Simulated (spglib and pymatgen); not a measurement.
Space group Pm-3m (No. 221); a = 5.235 Å, b = 5.235 Å, c = 5.235 Å, α = 90.00°, β = 90.00°, γ = 90.00°

| atom | site | symmetry | x | y | z |
|---|---|---|---|---|---|
| Sr | 3c | 4/mm.m | 0.0000 | 0.5000 | 0.5000 |
| Bi | 1a | m-3m | 0.0000 | 0.0000 | 0.0000 |
| N | 1b | m-3m | 0.5000 | 0.5000 | 0.5000 |

Q: List the strongest reflections for Fe Kα radiation (λ = 1.93735 Å).

A: Simulated powder pattern, Fe Kα, λ = 1.93735 Å (kinematic, ideal powder, no thermal factors, no anomalous dispersion; the 30 strongest lines at most, above 1 %, up to 2θ = 90°):

| 2θ (°) | d (Å) | I/Imax (%) | hkl |
|---|---|---|---|
| 21.33 | 5.235 | 14 | (100) |
| 30.34 | 3.702 | 21 | (110) |
| 37.39 | 3.022 | 100 | (111) |
| 43.44 | 2.617 | 57 | (200) |
| 48.88 | 2.341 | 7.8 | (210) |
| 53.91 | 2.137 | 9.2 | (211) |
| 63.12 | 1.851 | 39 | (220) |
| 67.44 | 1.745 | 4.3 | (221)+(300) |
| 71.63 | 1.655 | 4.2 | (310) |
| 75.72 | 1.578 | 43 | (311) |
| 79.73 | 1.511 | 14 | (222) |
| 83.70 | 1.452 | 2.2 | (320) |
| 87.63 | 1.399 | 5.5 | (321) |

The structure is the DFT-relaxed one (GGA, GGA+U or r2SCAN) of Materials Project entry mp-570008. Worked out with spglib and pymatgen to 0.01 Å.
